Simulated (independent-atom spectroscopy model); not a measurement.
Calculated: refractive index n = 1 − δ + i β from Henke atomic scattering factors, independent atoms; the tables cover 30 eV to 30 keV.

The intended calculation: Ce₃Zn, density 8.027 g/cm³, photon energy 9251.7 eV.

Q: This was typed. What does the program do?

```yaml
formula: CeZn3
density: 8.027   # g/cm3
photon_energy: 9251.7   # eV
```

A: It runs and returns δ = 1.609e-05, β = 1.126e-06. The atom counts were typed in reverse order, CeZn₃ for Ce₃Zn. The sound input gives δ = 1.598e-05 and β = 1.990e-06.
